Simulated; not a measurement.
**Relaxing an invented InAsS3 structure**

The calculation used an electronic-structure code, DFT PBE, scalar-relativistic, plane waves, PAW. Cutoff 420 eV, Gaussian smearing, Γ-centred meshes. Cell and atoms relax first on a coarse mesh and then on a finer one. In between, the cell is made exact in the group found at 0.06 Å. In metals the finer mesh still leaves noise of several meV/atom or more. The steps can't lower the symmetry of their start. No spin polarisation.

Recipe of this trial structure of InAsS3: species swapped into a database cell of CaNiH3 (Pm-3m, No. 221), with In on the Ca sites, As on the Ni sites and S on the H sites. Lengths were set from tabulated atomic sizes, so they are only a guess.

```yaml
crystal:
  lattice:
    - [4.59954, 0.00000, 0.00000]
    - [0.00000, 4.59954, 0.00000]
    - [0.00000, 0.00000, 4.59954]
  atoms:
    - { symbol: In, position: [0.50000, 0.50000, 0.50000] }
    - { symbol: As, position: [0.00000, 0.00000, 0.00000] }
    - { symbol: S, position: [0.50000, 0.00000, 0.00000] }
    - { symbol: S, position: [0.00000, 0.50000, 0.00000] }
    - { symbol: S, position: [0.00000, 0.00000, 0.50000] }
```

Energies over the elements count from the elements' standard structures at the same level, with no fitted energy shifts.

**Question.** What does it relax into?

**Answer.** The symmetry stays Pm-3m (No. 221). The end has the cubic perovskite type. The volume per atom grows by 14.2 %, from 19.5 to 22.2 Å³. The shortest distance goes from 2.30 Å (As–S) to 2.40 Å (As–S). Conventional cell: a = 4.808 Å. In is surrounded by 12 S at 3.40 Å; As has 6 S at 2.40 Å; S is surrounded by 2 As at 2.40 Å, 4 In at 3.40 Å and 8 S at 3.40 Å.

```cif
data_structure
_symmetry_space_group_name_H-M 'Pm-3m'
_symmetry_Int_Tables_number 221
_cell_length_a 4.8083
_cell_length_b 4.8083
_cell_length_c 4.8083
_cell_angle_alpha 90.000
_cell_angle_beta 90.000
_cell_angle_gamma 90.000
_cell_volume 111.16
loop_
_atom_site_label
_atom_site_type_symbol
_atom_site_symmetry_multiplicity
_atom_site_Wyckoff_symbol
_atom_site_fract_x
_atom_site_fract_y
_atom_site_fract_z
_atom_site_occupancy
In1 In 1 b 0.50000 0.50000 0.50000 1
As1 As 1 a 0.00000 0.00000 0.00000 1
S1 S 3 d 0.50000 0.00000 0.00000 1
```

**Question.** How does it come out in energy, and is it a metal?

**Answer.**

| Property | Result |
| --- | --- |
| Formation energy | +0.22 eV/atom |
| Gap on the 8×8×8 mesh of the 5-atom cell | 0 eV (a metal) |

A positive value: parting into the elements would lower its energy.

The last run used Gaussian smearing of 0.10 eV. The reference forms of As and S are held partly by dispersion forces, which this level lacks. A structure relaxed within its symmetry needn't be a true minimum. In all, the 3 runs took 44 s on 1 thread of Intel(R) Xeon(R) Processor @ 2.70GHz (shared host). Another cell of InAsS3 relaxed alike, in R3m, lies 244 meV/atom lower, so this cell isn't the stable form at this level.
